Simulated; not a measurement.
HgS:
Space group P3₂21 (No. 154); a = b = 4.2008 Å, c = 9.5736 Å, α = β = 90.00°, γ = 120.00°

```tsv
atom	site	symmetry	x	y	z
Hg	3a	.2.	0.2672	0.2672	0.0000
S	3b	.2.	0.5163	0.5163	0.5000
```

Relaxed with r²SCAN+D4. The unnamed program at the r²SCAN+D4 level (PAW) gives a gap of 1.78 eV.

### Question
What gap does HSE06 give on the same cell (PAW)?

### Answer
2.35 eV, 0.57 eV more. The hybrid was solved on a coarser mesh and at special points; its gap is the smallest among all of these.

| k | v1 r²SCAN+D4 | c1 r²SCAN+D4 | v1 HSE06 | c1 HSE06 |
|---|---|---|---|---|
| Γ | -0.04 | 1.78 | -0.05 | 2.35 |
| A | -0.04 | 2.70 | -0.05 | 3.36 |
| K | -0.77 | 2.95 | ? | ? |
| H | -0.56 | 3.04 | ? | ? |
| M | -0.60 | 2.13 | ? | ? |
| L | -0.63 | 2.44 | ? | ? |

### Question
Top valence (v1) and lowest conduction level (c1) in eV from each method's valence maximum (which need not be a listed point): supply the withheld HSE06 values.

### Answer

- K, v1 HSE06: -0.79
- K, c1 HSE06: 3.63
- H, v1 HSE06: -0.55
- H, c1 HSE06: 3.76
- L, v1 HSE06: -0.65
- L, c1 HSE06: 3.09
- M, v1 HSE06: -0.63
- M, c1 HSE06: 2.76

Cost on shared cores: the r²SCAN+D4 run (SCF on a 8×8×3 mesh, then bands and DOS) about 5 core-minutes (a rough figure), the HSE06 run (SCF on 5×5×2, then a few points) very roughly 4 core-minutes; the tasks are unlike.

Space group P3_221. The r²SCAN+D4 relaxation kept the symmetry of its start; of distortions, only those at the zone centre were tested. Scalar-relativistic: spin–orbit coupling is off unless named, which matters more the heavier the elements.

Potentials: the later of the program's two PAW sets.
